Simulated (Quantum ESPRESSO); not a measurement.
# Ti4O6NF: finding a planted mistake in a log

Computed values, not a measurement. The program is pw.x of Quantum ESPRESSO 7.5 (plane-wave density functional theory). The cell is made up: 12 atoms on a fluorite lattice, with randomly drawn elements, strain and displacements, not relaxed. PseudoDojo standard norm-conserving files (v0.5 for PBE, v0.4.1 for LDA and PBEsol) set the functional; there is no spin polarisation, spin-orbit coupling or dispersion term, and the masses in the input are unused placeholders.

Intended input:

```
&control calculation='scf', pseudo_dir='./dojo.nc.sr.pbe.v0_5.standard.upf', outdir='./o', disk_io='low', tprnfor=.true., tstress=.true. /
&system ibrav=0, nat=12, ntyp=4, nbnd=54, ecutwfc=84.00895049, nosym=.true., tot_charge=0,
 occupations='smearing', smearing='fd', degauss=0.0018374661
/
&electrons conv_thr=7.350e-09, electron_maxstep=60, /
ATOMIC_SPECIES
F 1.0 F.upf
N 1.0 N.upf
O 1.0 O.upf
Ti 1.0 Ti.upf
CELL_PARAMETERS angstrom
4.8865 -0.0125 -0.036
-0.0125 4.8799 0.0067
-0.036 0.0067 4.7732
ATOMIC_POSITIONS angstrom
Ti 0.0212 0.0122 -0.0033
Ti -0.0068 2.4729 2.3617
Ti 2.4551 0.0315 2.3506
Ti 2.4396 2.4494 -0.0397
O 1.2442 1.3108 1.2732
O 1.1833 1.2367 3.5228
O 1.2778 3.6769 1.2233
O 1.2201 3.739 3.5309
O 3.6299 1.2949 1.2017
O 3.6111 1.206 3.551
N 3.6664 3.7022 1.1542
F 3.6161 3.707 3.558
K_POINTS automatic
5 5 5 1 1 1
```

The log is shortened where brackets say so; the opening notice, blank lines, dates and the lines on written files are dropped, and the path of the files is cut. It prints rydbergs, bohrs and kilobars, and counts compression as positive stress. Where no state is partly filled, the Fermi energy that it prints is only some level between the filled and the empty states on the mesh, and need not lie in the true gap.

Log of the intended run:

```
     Program PWSCF v.7.5
     Parallel version (MPI & OpenMP), running on       4 processor cores
     Number of MPI processes:                 4
     Threads/MPI process:                     1
     [start-up lines left out]
     bravais-lattice index     =            0
     lattice parameter (alat)  =       9.2344  a.u.
     unit-cell volume          =     768.0461 (a.u.)^3
     number of atoms/cell      =           12
     number of atomic types    =            4
     number of electrons       =        96.00
     number of Kohn-Sham states=           54
     kinetic-energy cutoff     =      84.0090  Ry
     charge density cutoff     =     336.0358  Ry
     scf convergence threshold =      7.3E-09
     mixing beta               =       0.7000
     number of iterations used =            8  plain     mixing
     Exchange-correlation= PBE
                           (   1   4   3   4   0   0   0)
     [axes and pseudopotential details left out]
   Cartesian axes
     site n.     atom                  positions (alat units)
         1        Ti     tau(   1) = (   0.0043384   0.0024966  -0.0006753  )
         2        Ti     tau(   2) = (  -0.0013915   0.5060523   0.4832965  )
         3        Ti     tau(   3) = (   0.5024098   0.0064461   0.4810250  )
         4        Ti     tau(   4) = (   0.4992379   0.5012433  -0.0081242  )
         5        O      tau(   5) = (   0.2546121   0.2682411   0.2605467  )
         6        O      tau(   6) = (   0.2421496   0.2530773   0.7209031  )
         7        O      tau(   7) = (   0.2614880   0.7524380   0.2503352  )
         8        O      tau(   8) = (   0.2496803   0.7651461   0.7225607  )
         9        O      tau(   9) = (   0.7428199   0.2649873   0.2459150  )
        10        O      tau(  10) = (   0.7389727   0.2467949   0.7266739  )
        11        N      tau(  11) = (   0.7502893   0.7576154   0.2361946  )
        12        F      tau(  12) = (   0.7399959   0.7585976   0.7281064  )
     number of k points=    63  Fermi-Dirac smearing, width (Ry)=  0.0018
                       cart. coord. in units 2pi/alat
        k(    1) = (   0.1010183   0.1002556   0.1029979), wk =   0.0320000
        k(    2) = (   0.1025262   0.0999784   0.3077633), wk =   0.0320000
     [further k points left out]
     Dense  grid:    79875 G-vectors     FFT dimensions: (  54,  54,  54)
     Estimated max dynamical RAM per process >     256.77 MB
     Estimated total dynamical RAM >     968.56 MB
     Initial potential from superposition of free atoms
     starting charge      95.9936, renormalised to      96.0000
     Starting wfcs are   72 randomized atomic wfcs
     total cpu time spent up to now is        3.2 secs
     per-process dynamical memory:   206.3 Mb
     Self-consistent Calculation
     iteration #  1     ecut=    84.01 Ry     beta= 0.70
     Davidson diagonalization with overlap
     ethr =  1.00E-02,  avg # of iterations =  2.0
     total cpu time spent up to now is        8.1 secs
     total energy              =    -740.84930826 Ry
     estimated scf accuracy    <       6.33885352 Ry
     iteration #  2     ecut=    84.01 Ry     beta= 0.70
     Davidson diagonalization with overlap
     ethr =  6.60E-03,  avg # of iterations =  8.4
     total cpu time spent up to now is       18.6 secs
     total energy              =    -732.53988091 Ry
     estimated scf accuracy    <      91.20649523 Ry
     [iterations 3 to 20 left out]
     iteration # 21     ecut=    84.01 Ry     beta= 0.70
     Davidson diagonalization with overlap
     ethr =  1.33E-10,  avg # of iterations =  4.5
     total cpu time spent up to now is      147.2 secs
     total energy              =    -744.39477535 Ry
     estimated scf accuracy    <       0.00000004 Ry
     iteration # 22     ecut=    84.01 Ry     beta= 0.70
     Davidson diagonalization with overlap
     ethr =  4.54E-11,  avg # of iterations =  5.3
     total cpu time spent up to now is      154.0 secs
     End of self-consistent calculation
     [lines on levels left out]
     the Fermi energy is    12.6038 ev
!    total energy              =    -744.39477536 Ry
     estimated scf accuracy    <          4.7E-09 Ry
     smearing contrib. (-TS)   =      -0.00000000 Ry
     internal energy E=F+TS    =    -744.39477536 Ry
     The total energy is F=E-TS. E is the sum of the following terms:
     one-electron contribution =    -187.58284603 Ry
     hartree contribution      =     148.23666068 Ry
     xc contribution           =    -137.17419370 Ry
     ewald contribution        =    -567.87439631 Ry
     convergence has been achieved in  22 iterations
     Forces acting on atoms (cartesian axes, Ry/au):
     atom    1 type  4   force =     0.02318763    0.02080189    0.08473636
     atom    2 type  4   force =     0.02876722   -0.02301706   -0.08175946
     atom    3 type  4   force =    -0.02880709    0.03292152   -0.08054456
     atom    4 type  4   force =    -0.02809707   -0.02879454    0.08917207
     atom    5 type  3   force =    -0.01909718   -0.02516742   -0.06629106
     atom    6 type  3   force =    -0.00695176    0.02567558    0.05875079
     atom    7 type  3   force =    -0.02721870    0.01125940   -0.03856472
     atom    8 type  3   force =    -0.02262423   -0.01669095    0.04490312
     atom    9 type  3   force =     0.02081586   -0.00849992   -0.02206022
     atom   10 type  3   force =     0.01433335    0.01682552    0.02549994
     atom   11 type  2   force =     0.02783944    0.01953981   -0.00866541
     atom   12 type  1   force =     0.01785253   -0.02485382   -0.00517686
     Total force =     0.230659     Total SCF correction =     0.000257
     Computing stress (Cartesian axis) and pressure
          total   stress  (Ry/bohr**3)                   (kbar)     P=       18.64
  -0.00016220   0.00002519   0.00003811          -23.86        3.71        5.61
   0.00002519  -0.00010479  -0.00001431            3.71      -15.42       -2.10
   0.00003811  -0.00001431   0.00064705            5.61       -2.10       95.18
     init_run     :      3.02s CPU      3.13s WALL (       1 calls)
     electrons    :    150.44s CPU    150.77s WALL (       1 calls)
     forces       :      1.12s CPU      1.13s WALL (       1 calls)
     stress       :      3.68s CPU      3.68s WALL (       1 calls)
     [timing details left out]
     PWSCF        :   2m38.36s CPU   2m38.83s WALL
     JOB DONE.
```

A second run was made from an input with one planted mistake. Its log:

```
     Program PWSCF v.7.5
     Parallel version (MPI & OpenMP), running on       4 processor cores
     Number of MPI processes:                 4
     Threads/MPI process:                     1
     [start-up lines left out]
     bravais-lattice index     =            0
     lattice parameter (alat)  =       9.2344  a.u.
     unit-cell volume          =     768.0461 (a.u.)^3
     number of atoms/cell      =           12
     number of atomic types    =            4
     number of electrons       =        96.00
     number of Kohn-Sham states=           54
     kinetic-energy cutoff     =      84.0090  Ry
     charge density cutoff     =     336.0358  Ry
     scf convergence threshold =      7.3E-09
     mixing beta               =       0.7000
     number of iterations used =            8  plain     mixing
     Exchange-correlation= SLA  PW   NOGX NOGC
                           (   1   4   0   0   0   0   0)
     [axes and pseudopotential details left out]
   Cartesian axes
     site n.     atom                  positions (alat units)
         1        Ti     tau(   1) = (   0.0043384   0.0024966  -0.0006753  )
         2        Ti     tau(   2) = (  -0.0013915   0.5060523   0.4832965  )
         3        Ti     tau(   3) = (   0.5024098   0.0064461   0.4810250  )
         4        Ti     tau(   4) = (   0.4992379   0.5012433  -0.0081242  )
         5        O      tau(   5) = (   0.2546121   0.2682411   0.2605467  )
         6        O      tau(   6) = (   0.2421496   0.2530773   0.7209031  )
         7        O      tau(   7) = (   0.2614880   0.7524380   0.2503352  )
         8        O      tau(   8) = (   0.2496803   0.7651461   0.7225607  )
         9        O      tau(   9) = (   0.7428199   0.2649873   0.2459150  )
        10        O      tau(  10) = (   0.7389727   0.2467949   0.7266739  )
        11        N      tau(  11) = (   0.7502893   0.7576154   0.2361946  )
        12        F      tau(  12) = (   0.7399959   0.7585976   0.7281064  )
     number of k points=    63  Fermi-Dirac smearing, width (Ry)=  0.0018
                       cart. coord. in units 2pi/alat
        k(    1) = (   0.1010183   0.1002556   0.1029979), wk =   0.0320000
        k(    2) = (   0.1025262   0.0999784   0.3077633), wk =   0.0320000
     [further k points left out]
     Dense  grid:    79875 G-vectors     FFT dimensions: (  54,  54,  54)
     Estimated max dynamical RAM per process >     256.77 MB
     Estimated total dynamical RAM >     968.56 MB
     Initial potential from superposition of free atoms
     starting charge      95.9946, renormalised to      96.0000
     Starting wfcs are   72 randomized atomic wfcs
     total cpu time spent up to now is        3.2 secs
     per-process dynamical memory:   206.3 Mb
     Self-consistent Calculation
     iteration #  1     ecut=    84.01 Ry     beta= 0.70
     Davidson diagonalization with overlap
     ethr =  1.00E-02,  avg # of iterations =  2.0
     total cpu time spent up to now is        8.0 secs
     total energy              =    -740.45249081 Ry
     estimated scf accuracy    <       6.10266277 Ry
     iteration #  2     ecut=    84.01 Ry     beta= 0.70
     Davidson diagonalization with overlap
     ethr =  6.36E-03,  avg # of iterations =  8.1
     total cpu time spent up to now is       18.4 secs
     total energy              =    -732.55699395 Ry
     estimated scf accuracy    <      88.29472983 Ry
     [iterations 3 to 17 left out]
     iteration # 18     ecut=    84.01 Ry     beta= 0.70
     Davidson diagonalization with overlap
     ethr =  2.96E-10,  avg # of iterations =  5.0
     total cpu time spent up to now is      124.7 secs
     total energy              =    -743.92185495 Ry
     estimated scf accuracy    <       0.00000005 Ry
     iteration # 19     ecut=    84.01 Ry     beta= 0.70
     Davidson diagonalization with overlap
     ethr =  5.32E-11,  avg # of iterations =  5.1
     total cpu time spent up to now is      131.4 secs
     End of self-consistent calculation
     [lines on levels left out]
     the Fermi energy is    12.1924 ev
!    total energy              =    -743.92185496 Ry
     estimated scf accuracy    <          3.0E-09 Ry
     smearing contrib. (-TS)   =      -0.00000000 Ry
     internal energy E=F+TS    =    -743.92185496 Ry
     The total energy is F=E-TS. E is the sum of the following terms:
     one-electron contribution =    -188.01716230 Ry
     hartree contribution      =     147.16566855 Ry
     xc contribution           =    -135.19596490 Ry
     ewald contribution        =    -567.87439631 Ry
     convergence has been achieved in  19 iterations
     Forces acting on atoms (cartesian axes, Ry/au):
     atom    1 type  4   force =     0.02186603    0.01914221    0.08095486
     atom    2 type  4   force =     0.03082200   -0.02500488   -0.08254417
     atom    3 type  4   force =    -0.02943436    0.03306659   -0.07827155
     atom    4 type  4   force =    -0.02762754   -0.02918786    0.08834656
     atom    5 type  3   force =    -0.01801502   -0.02354983   -0.06245738
     atom    6 type  3   force =    -0.00649061    0.02551905    0.05606324
     atom    7 type  3   force =    -0.02600020    0.01047973   -0.03622736
     atom    8 type  3   force =    -0.02128708   -0.01533613    0.04309194
     atom    9 type  3   force =     0.01931434   -0.00688911   -0.02013421
     atom   10 type  3   force =     0.01293499    0.01477589    0.02440685
     atom   11 type  2   force =     0.02748834    0.01945448   -0.00860965
     atom   12 type  1   force =     0.01642911   -0.02247015   -0.00461912
     Total force =     0.224422     Total SCF correction =     0.000137
     Computing stress (Cartesian axis) and pressure
          total   stress  (Ry/bohr**3)                   (kbar)     P=     -129.91
  -0.00116971   0.00002195   0.00003421         -172.07        3.23        5.03
   0.00002195  -0.00111347  -0.00000847            3.23     -163.80       -1.25
   0.00003421  -0.00000847  -0.00036621            5.03       -1.25      -53.87
     init_run     :      2.98s CPU      3.09s WALL (       1 calls)
     electrons    :    127.98s CPU    128.28s WALL (       1 calls)
     forces       :      1.09s CPU      1.10s WALL (       1 calls)
     stress       :      3.65s CPU      3.65s WALL (       1 calls)
     [timing details left out]
     PWSCF        :   2m15.79s CPU   2m16.24s WALL
     JOB DONE.
```

Question: what was wrong in the second input?

Answer: the files are those of another functional. The input lines that differ, file-writing options aside:

```
- &control calculation='scf', pseudo_dir='./dojo.nc.sr.pbe.v0_5.standard.upf', outdir='./o', disk_io='low', tprnfor=.true., tstress=.true. /
+ &control calculation='scf', pseudo_dir='./dojo.nc.sr.lda.v0_4_1.standard.upf', outdir='./o', disk_io='low', tprnfor=.true., tstress=.true. /
```

```
                                            intended run  run with the mistake
                          free energy (eV)    -10128.007            -10121.572
                    smearing term -TS (eV)        0.0000                0.0000
                            pressure (GPa)          1.86                -12.99
            largest force component (eV/Å)         2.293                 2.271
largest change of a force component (eV/Å)                               0.099
                                iterations            22                    19
```

For scale, a rerun of the intended cell at a cutoff of 1437 eV and k mesh 7 x 7 x 7 moved values by no more than 0.002 eV in energy, 0.05 GPa in stress and 0.006 eV/Å in force. Files of another functional have another zero of energy, so the energy change says nothing on stability.